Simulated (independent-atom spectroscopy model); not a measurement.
Simulated: specular X-ray reflectivity by Parratt recursion with Névot-Croce roughness and Henke factors; no beam divergence or background; θ is the grazing angle of incidence, not 2θ. Photon energy 8047.8 eV (λ = 1.5406 Å).

Q: A film of La₂O₃ lies on MgO (density 3.58 g/cm³, roughness 0.34 nm). What thickness, density and surface roughness give this curve?

(θ (°), log₁₀ R): (0.080, -0.03), (0.110, -0.04), (0.140, -0.06), (0.170, -0.07), (0.200, -0.09), (0.230, -0.12), (0.260, -0.15), (0.290, -0.20), (0.320, -0.32), (0.350, -0.61), (0.380, -0.86), (0.410, -1.17), (0.440, -1.36), (0.470, -1.41), (0.500, -1.75), (0.530, -1.84), (0.560, -1.79), (0.590, -2.05), (0.620, -2.30), (0.650, -2.15), (0.680, -2.21), (0.710, -2.55), (0.740, -2.62), (0.770, -2.45), (0.800, -2.57), (0.830, -2.93), (0.860, -2.88), (0.890, -2.72), (0.920, -2.87), (0.950, -3.23), (0.980, -3.13), (1.010, -2.96), (1.040, -3.12), (1.070, -3.48), (1.100, -3.37), (1.130, -3.19), (1.160, -3.33), (1.190, -3.70), (1.220, -3.60), (1.250, -3.40), (1.280, -3.51), (1.310, -3.88), (1.340, -3.83), (1.370, -3.60), (1.400, -3.67), (1.430, -4.04), (1.460, -4.06), (1.490, -3.79), (1.520, -3.83), (1.550, -4.17), (1.580, -4.28), (1.610, -3.99), (1.640, -3.98), (1.670, -4.28), (1.700, -4.49), (1.730, -4.19), (1.760, -4.12), (1.790, -4.38), (1.820, -4.68), (1.850, -4.40)

A: The curve was made with thickness 34.7 nm, density 6.46 g/cm³ and roughness 0.32 nm. In a fit the fringe spacing fixes the thickness, the fringe contrast, and the critical angle where the film's is the higher one, the density, and the decay at high angle the roughness. Three successive clear minima on this grid, from 1.58° to 1.82°, give λ/(2Δsin θ) ≈ 37 nm without a refraction correction.
